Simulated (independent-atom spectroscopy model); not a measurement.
Model calculation of the specular X-ray reflectivity by Parratt recursion with Névot-Croce roughness and Henke factors; no beam divergence or background; θ is the grazing angle of incidence, not 2θ. Photon energy 8047.8 eV (λ = 1.5406 Å).

Q: A film of CdTe lies on Si (density 2.33 g/cm³, roughness 0.29 nm). What thickness, density and surface roughness give this curve?

(θ (°), log₁₀ R): (0.100, -0.04), (0.150, -0.06), (0.200, -0.09), (0.250, -0.17), (0.300, -0.38), (0.350, -1.05), (0.400, -1.60), (0.450, -1.47), (0.500, -1.81), (0.550, -2.50), (0.600, -2.36), (0.650, -2.22), (0.700, -2.47), (0.750, -3.07), (0.800, -3.05), (0.850, -2.78), (0.900, -2.87), (0.950, -3.32), (1.000, -3.70), (1.050, -3.31), (1.100, -3.22), (1.150, -3.47), (1.200, -4.03), (1.250, -3.90), (1.300, -3.60), (1.350, -3.64), (1.400, -4.03), (1.450, -4.45), (1.500, -4.06), (1.550, -3.90), (1.600, -4.07), (1.650, -4.57), (1.700, -4.61), (1.750, -4.25), (1.800, -4.21), (1.850, -4.50), (1.900, -5.00), (1.950, -4.71), (2.000, -4.46), (2.050, -4.53)

A: The curve was made with thickness 18.8 nm, density 5.01 g/cm³ and roughness 0.24 nm. In a fit the fringe spacing fixes the thickness, the fringe contrast, and the critical angle where the film's is the higher one, the density, and the decay at high angle the roughness. Three successive clear minima on this grid, from 1.45° to 1.9°, give λ/(2Δsin θ) ≈ 20 nm without a refraction correction.
